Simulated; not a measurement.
# Fields on a plane of MgCl2 (CdI2 type)

```
MgCl2
1.0
    3.56521     0.00000     0.00000
   -1.78260     3.08756     0.00000
    0.00000     0.00000     5.68922
Mg Cl
1 2
Direct
  0.00000   0.00000   0.00000
  0.33333   0.66667   0.23940
  0.66667   0.33333   0.76060
```

The slice is a (0001) plane (indices of the conventional cell) through the point (0.333, 0.667, 0.239) (fractional), spanned by u = [110] and v = [1 -1 0] in vectors of this cell: u (3.57 Å) and v (6.18 Å, at 90° to u). It covers one period; positions are fractions (u, v).

Atoms on it: Cl at (0.00, 0.00); Cl at (0.50, 0.50).

The numbers are results of LDA (plane waves to 420 eV, PAW, scalar-relativistic), not measurements. k mesh 11×11×6. These are valence fields of a PAW run, semicore shells included where kept as valence: close to a nucleus they are smooth pseudo fields. MgCl2 was relaxed with its symmetry unable to fall.

```
|%@@@%*+++*%@@@|
|@@@%#*+++*#%@@|
|@@%#*++=++*#%@|
|%%##*+===+*##%|
|##**++===++**#|
|**+++++++++++*|
|++++*******+++|
|+++*##%%%##*++|
|++*#%%@@@%%#*+|
|++*#%@@@@@%#*+|
|+*#%@@@%@@@%#*|
|+*#%@@% %@@%#*|
|++*%@@@%@@@%*+|
|++*#%@@@@@%#*+|
|=++*#%@@@%#*++|
|==+*##%%%##*+=|
|==++**###**++=|
|++++++***+++++|
|****+++++++***|
|%%##*+++++*##%|
|@@%%#*+++*#%%@|
|@@@%#*+++*#%@@|
|%@@@%#*+*#%@@@|
| %@@%#*+*#%@@%|
```
Scale: ten equal steps from -3.00 (start of ' ') to 0.27 (end of '@'), in the order ' .:-=+*#%@'. Values: log₁₀ of the valence density in e/Å³. The map has 14 points along u (one character each, u = 0 at the left) and 24 along v (v = 0 in the bottom row). The scale is logarithmic, as a density can span decades between atoms and voids; values under 0.001 e/Å³ are set to 0.001.

```
|xx@@%*. .*%@@x|
|@@@@%=   =%@@@|
|@@@%*:   :*%@@|
|@@%*-     -*%@|
|##+:       :+#|
|-:.   ...   .:|
|   .:=***=:.  |
|  .=#%%@%%#=. |
| .=#@@@@@@@#=.|
| .*@@@@%@@@@*.|
| .#@@@xxx@@@#.|
| .*@@@xxx@@@*.|
| .*%@@xxx@@%*.|
|  =%@@@@@@@%= |
|  :*%@@@@@%*: |
|   -*%@@@%*-  |
|    :+###+:   |
|..   .:-:.   .|
|**=:.     .:=*|
|@%%#=.   .=#%%|
|@@@@#=. .=#@@@|
|%@@@@*. .*@@@@|
|xx@@@#. .#@@@x|
|xx@@@*. .*@@@x|
```
Scale: ten equal steps from 0.01 (start of ' ') to 0.88 (end of '@'), in the order ' .:-=+*#%@'. Values: electron localisation function (ELF). The map has 14 points along u (one character each, u = 0 at the left) and 24 along v (v = 0 in the bottom row). Points within 0.5 Å of a nucleus are blanked (x), as the pseudised field means little there.
